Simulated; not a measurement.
**How far is this CoGe from the hull?**

Theory: DFT PBE, scalar-relativistic, plane waves, PAW. Settings: cutoff 420 eV, Γ-centred meshes spaced at most about 0.3 Å⁻¹, and about 0.25 Å⁻¹ or finer for metals (2π included), Gaussian smearing. No spin polarisation.

Energies over the elements count from the elements' standard structures at the same level, with no fitted energy shifts.

All energies are static (0 K, no zero-point motion). A magnetic state wasn't ruled out in cells without spin, among them F-43m.

The competitors are the elements and 6 reference phases of this chemical system (from databases or known types: Co2Ge, Co3Ge2, Co4Ge, CoGe, CoGe2, CoGe3), relaxed at the same level; other known phases may be missing.

The candidate was reached from: CdTe type (F-43m).

```yaml
crystal:
  lattice:
    - [0.00000, 2.63421, 2.63421]
    - [2.63421, 0.00000, 2.63421]
    - [2.63421, 2.63421, 0.00000]
  atoms:
    - { symbol: Co, position: [0.00000, 0.00000, 0.00000] }
    - { symbol: Ge, position: [0.75000, 0.75000, 0.75000] }
```

Q: Where does it stand against these competitors?

A: Not the lowest form: another structure of the same formula lies lower. Its formation energy is 0.494 eV/atom. The lowest competing phase at this composition is this:

```
phase    space group             source  share of atoms  ΔE_f (eV/atom)
 CoGe  C2/m (No. 12)  Materials Project          1.0000          -0.205
```

The candidate lies 0.70 eV/atom above this phase. The candidate matches no cell in the subsets of the Crystallography Open Database and the Materials Project at hand. A phase this far over the hull is unlikely to be made. It has the zinc blende type.
